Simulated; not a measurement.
## LuPd, all-electron reference calculation

System: artificial LuPd built from the rock-salt structure (cell doubled) and then distorted.

Level of theory: DFT, PBE, all-electron full-potential LAPW, scalar-relativistic valence, Dirac core shells, point nucleus. 1×2×2 (shift 0.0, 0.5, 0.5 mesh steps) k-points (coarse, not zone-converged), Fermi–Dirac occupations at kT = 0.15 eV. In metals such a mesh can move stress, forces and moments by their own size. No spin polarisation. Labels count atoms in the order given.

```
CELL_PARAMETERS angstrom
-6.27910 0.25999 5.98005
0.02628 3.04551 3.14629
-3.28488 3.03457 -0.01534
ATOMIC_POSITIONS crystal
Lu 0.57130 0.48355 0.54569
Pd 0.84750 0.00590 0.98352
Lu 0.12722 0.52191 0.52722
Pd 0.33072 0.94138 0.07245
```

```json
{"atom": "Lu1", "Fx (eV/Å)": "0.028", "Fy (eV/Å)": "0.072", "Fz (eV/Å)": "0.121"}
{"atom": "Pd2", "Fx (eV/Å)": "0.085", "Fy (eV/Å)": "0.218", "Fz (eV/Å)": "-0.106"}
{"atom": "Lu3", "Fx (eV/Å)": "-0.180", "Fy (eV/Å)": "-0.359", "Fz (eV/Å)": "-1.349"}
{"atom": "Pd4", "Fx (eV/Å)": "0.067", "Fy (eV/Å)": "0.069", "Fz (eV/Å)": "1.334"}
```

Stress tensor (GPa, compression positive):
```
-10.80  -0.87  -1.10
 -0.87  -7.44   1.14
 -1.10   1.14  -6.63
```

```yaml
Pressure: -8.29 GPa
Largest_force: 1.407 eV/Å
```
